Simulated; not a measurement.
K₂Te:
```xyz
3
Lattice="0.0000 4.1157 4.1157 4.1157 0.0000 4.1157 4.1157 4.1157 0.0000" Properties=species:S:1:pos:R:3 pbc="T T T"
K      6.1736     6.1736     6.1736
K      2.0579     2.0579     2.0579
Te     0.0000     0.0000     0.0000
```

Relaxed with PBE. Special points in fractions of this cell's reciprocal vectors: Γ (0.000, 0.000, 0.000); X (0.500, 0.000, 0.500); U (0.625, 0.250, 0.625); K (0.375, 0.375, 0.750); L (0.500, 0.500, 0.500); W (0.500, 0.250, 0.750).

**Question.** List the band energies nearest the valence-band maximum at these points for the unnamed program at the PBE level (PAW).

**Answer.** In eV from the valence-band maximum; about four levels below and three above (degenerate sets whole), none deeper than 8.9 eV; points with the same levels are listed once.

| k | below | above |
|---|---|---|
| Γ | -8.51 -0.05 -0.05 -0.05 | 2.14 4.98 4.98 |
| X | -8.36 -0.76 -0.03 -0.03 | 3.14 4.27 6.00 |
| U | -8.36 -0.58 -0.27 -0.01 | 3.43 4.55 5.66 |
| L | -8.40 -0.70 0.00 0.00 | 3.91 4.62 4.97 4.97 |
| W | -8.36 -0.42 -0.42 -0.06 | 3.45 5.00 5.00 |

Space group Fm-3m (anti-fluorite). The workflow started from a Materials Project entry (that database holds measured and hypothetical structures alike); the Crystallography Open Database files this formula in space group No. 225, but the cells were not matched. Its standing as an ambient phase is unchecked. Symmetry was held in the PBE relaxation; its stability against distortions is not shown here. Spin–orbit coupling is left out wherever it is not named.

Potentials: the later of the program's two PAW sets.
